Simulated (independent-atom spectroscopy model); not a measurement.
Model calculation of the refractive index n = 1 − δ + i β from Henke atomic scattering factors, independent atoms; the tables cover 30 eV to 30 keV.

The intended calculation: Ca₃Co₂O₆, density 4.516 g/cm³, photon energy 676.8 eV.

Task: This was typed. What does the program do?

```yaml
formula: Ca3Co2O6
density: 4.516   # g/cm3
photon_energy: 60000   # eV
```

Result: It refuses the input: photon energy outside the tables. The typed 60000 eV is above 30 keV. The sound input gives δ = 1.536e-03 and β = 5.880e-04.
